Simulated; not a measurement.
## Profile along the Ti–O line in TiPbO3 (cubic perovskite)

TiPbO3 (cubic perovskite)

```cif
data_O3PbTi
_chemical_formula_sum 'Pb1 Ti1 O3'
_space_group_name_H-M_alt 'P 1'
_space_group_IT_number 1
_cell_length_a 3.93551
_cell_length_b 3.93551
_cell_length_c 3.93551
_cell_angle_alpha 90.000
_cell_angle_beta 90.000
_cell_angle_gamma 90.000
loop_
_space_group_symop_operation_xyz
  'x, y, z'
loop_
_atom_site_label
_atom_site_type_symbol
_atom_site_fract_x
_atom_site_fract_y
_atom_site_fract_z
_atom_site_occupancy
Pb1 Pb 0.00000 0.00000 0.00000 1
Ti1 Ti 0.50000 0.50000 0.50000 1
O1 O 0.00000 0.50000 0.50000 1
O2 O 0.50000 0.50000 0.00000 1
O3 O 0.50000 0.00000 0.50000 1
```

Fields along a shortest Ti–O line of a {100} plane (1.97 Å), from Ti to O, interpolated on the slice's grid (step about 0.2 Å). Calculation: r2SCAN (plane waves to 500 eV, PAW, scalar-relativistic). k mesh 8×8×8. Inside the PAW spheres the values are not all-electron values, and peaks at nuclei hang on which shells count as valence. Spin-orbit coupling is left out, though Pb is heavy. The PAW data are the program's earlier set. This is a high-temperature form of TiPbO3. TiPbO3 is run without spin polarisation. TiPbO3 was relaxed with its symmetry unable to fall.

```
distance from Ti (Å)  valence electron density (e/Å³)  electron localisation function
--------------------  -------------------------------  ------------------------------
0.00                                            11.94                               x
0.20                                            10.80                               x
0.39                                             7.51                               x
0.59                                             3.57                            0.73
0.79                                             1.21                            0.36
0.98                                             0.69                            0.19
1.18                                             1.02                            0.63
1.38                                             2.15                            0.81
1.58                                             4.59                               x
1.77                                             7.41                               x
1.97                                             8.64                               x
```

x: too close to a nucleus for the ELF to mean much.

Density on the Ti–O line (1.97 Å) at its midpoint: 0.69 e/Å³. ELF at that point: 0.19.
